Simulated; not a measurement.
Gd (fcc (Cu type), Fm-3m) at seven volumes, r²SCAN (plane waves, PAW), scaled uniformly. One row is withheld.

| V (Å³/atom) | P (GPa) |
|---|---|
| 31.458 | 3.75 |
| 32.495 | 2.32 |
| 33.532 | ? |
| 34.569 | 0.00 |
| 35.606 | -0.97 |
| 36.643 | -1.86 |
| 37.680 | -2.64 |

Question: Fit the shown pressures and predict the withheld one.

Answer: P = (3/2)B₀(x^(7/2) − x^(5/2))[1 + (3/4)(B′ − 4)(x − 1)] with x = (V₀/V)^(2/3). Least squares on the six rows gives V₀ = 34.565 Å³/atom, B₀ = 34.7 GPa, B′ = 2.92. At V = 33.532, x = 1.0204 and P = 1.10 GPa. The run itself gave 1.08 GPa.

The workflow started from a Materials Project entry (that database holds measured and hypothetical structures alike); the Crystallography Open Database copy checked does not list it. It is not the phase usual at ambient conditions (space group No. 194). Symmetry was held in the r²SCAN relaxation; whether a distortion lowers the energy is not shown. Spin order of the final state: ferromagnetic, chosen from 3 collinear starts compared on coarse meshes (ties went to the first, and starts can fall back to one state), not a proven ground state. Caveat: open 4f shells can settle in a state that is not the lowest. Other orbital occupations within this spin state were not tried. No Hubbard U is applied. Scalar-relativistic: spin–orbit coupling is off unless named, which matters more the heavier the elements.

Potentials: the earlier of the program's two PAW sets. The files were generated under PBE; for other functionals the program regenerates the frozen cores, and for LDA and PBEsol the local potential too.
